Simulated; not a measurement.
Data sheet: PI₂ (DFT)

PI2:
```yaml
crystal:
  lattice:
    - [-1.45244, -1.01249, -7.67305]
    - [-2.16131, -7.20522, 0.00000]
    - [-5.18086, 0.00000, 0.00000]
  atoms:
    - { symbol: P, position: [0.12681, 0.96706, 0.58603] }
    - { symbol: P, position: [0.87319, 0.03294, 0.41397] }
    - { symbol: I, position: [0.21941, 0.66987, 0.44678] }
    - { symbol: I, position: [0.78059, 0.33013, 0.55322] }
    - { symbol: I, position: [0.27787, 0.19629, 0.20281] }
    - { symbol: I, position: [0.72213, 0.80371, 0.79719] }
```

Space group P-1 (No. 2); conventional cell a = 5.1809 Å, b = 7.5224 Å, c = 7.8747 Å, α = 79.85°, β = 79.37°, γ = 73.30°.

Method: the unnamed program at the PBE level (PAW). Structure relaxed to zero pressure with the same functional. Other levels are named where they apply.

Cell and energy:

```json
{
  "volume_per_atom": "47.74 Å³",
  "density": "3.30 g/cm³",
  "Formation energy from the elements (no fitted shifts)": "-0.073 eV/atom"
}
```

Electronic structure:

```json
{
  "band_gap": "1.94 eV (indirect)",
  "valence_band_maximum": "at R (k = 0.500, 0.500, 0.500 in fractions of the reciprocal vectors)",
  "conduction_band_minimum": "off the standard path, at k = (0.349, -0.068, -0.198) in fractions of the reciprocal vectors",
  "smallest_direct_gap_on_the_standard_path": "2.07 eV",
  "electron_effective_mass": "0.58, 1.5, 2.3 mₑ (principal values)",
  "hole_effective_mass": "0.78, 1.8, 6.7 mₑ (principal values)"
}
```

Mechanics:

```json
{
  "Bulk modulus (Birch–Murnaghan fit)": "12 kbar",
  "Pressure derivative B′": "6.6"
}
```

The workflow started from an entry of the Crystallography Open Database (COD, 120 K). Its standing as an ambient phase is unchecked. The cell was relaxed with PBE under the symmetry of its start; its stability against distortions is not shown here. The volume moved by 32 % from the start of the relaxation. A crystal of weakly bound molecules computed without a dispersion correction: the cell and the soft elastic constants depend strongly on that. The references are the lowest solids computed at this level, not always the standard phases. Scalar-relativistic: spin–orbit coupling is off unless named, which matters more the heavier the elements.

Potentials: the later of the program's two PAW sets.
